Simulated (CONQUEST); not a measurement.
A self-consistent single point of Ge (P6_3/mmc, 8 atoms in the cell; from Materials Project mp-1007760, changed as shown).

```
CELL_PARAMETERS angstrom
      3.84203     0.00000     0.00000
      0.00000     6.65459     0.00000
      0.00000     0.00000     6.34257
ATOMIC_POSITIONS crystal
  Ge 0.50000 0.16667 0.06290
  Ge 0.00000 0.33333 0.93710
  Ge 0.00000 0.33333 0.56290
  Ge 0.50000 0.16667 0.43710
  Ge 0.00000 0.66667 0.06290
  Ge 0.50000 0.83333 0.93710
  Ge 0.50000 0.83333 0.56290
  Ge 0.00000 0.66667 0.43710
```

Method: LDA (PW92), numerical atomic orbitals double-zeta with polarisation (the shipped basis), PseudoDojo norm-conserving potentials made for LDA (CONQUEST 1.3).

CONQUEST settings:

| key | value |
|---|---|
| basis | DZP |
| Diag.MPMeshX, Y, Z | 6 4 4 |
| potentials | PseudoDojo norm-conserving LDA |
| Grid.GridCutoff | 140 Ha |
| DM.SolutionMethod | diagon |
| Diag.kT | 0.003675 Ha |
| Diag.GammaCentred | true |
| minE.SCTolerance | 1.0e-06 |
| SC.MaxIters | 100 |
| SC.LinearMixingFactor | 0.5 |
| SC.KerkerPreCondition | true |
| SC.KerkerFactor | 0.1 1/bohr |
| AtomMove.TypeOfRun | static |

Results:

* **Number of valence electrons**: 112
* **Number of bands**: 144
* **Number of k-points after the program's reduction**: 74
* **Size of the basis**: 144
* **Number of SCF iterations**: 6
* **FFT grid**: 40 × 72 × 64
* **Free energy E − TS**: -19422.2138 eV
* **Fermi level (on the code's own zero)**: -4.27 eV
* **Pressure**: 8.90 GPa

Stress (GPa, positive for compression):
```
9.12  0.00  0.00
0.00  8.85  0.00
0.00  0.00  8.75
```

For comparison: a first run was changed to give this one (lattice scaled by 0.98), and from it to this one the free energy goes up by 44.5 meV/atom and the pressure goes from 2.64 to 8.90 GPa.

The program uses no crystal symmetry, so grid and mesh can part values that symmetry would make equal. The atom-centred basis is finite, which shifts total energies and pressures against plane waves. The structure comes from a collection of computed structures, made at another level of theory; the collection holds predicted forms beside known ones. Its lattice was then scaled. No clean gap shows at this smearing width and mesh (spacing up to 0.27 Å⁻¹); the mesh is coarse for partly filled bands, so the values carry mesh errors. Semi-local functionals can close small gaps.

Cost on one core: roughly 60 core-seconds.
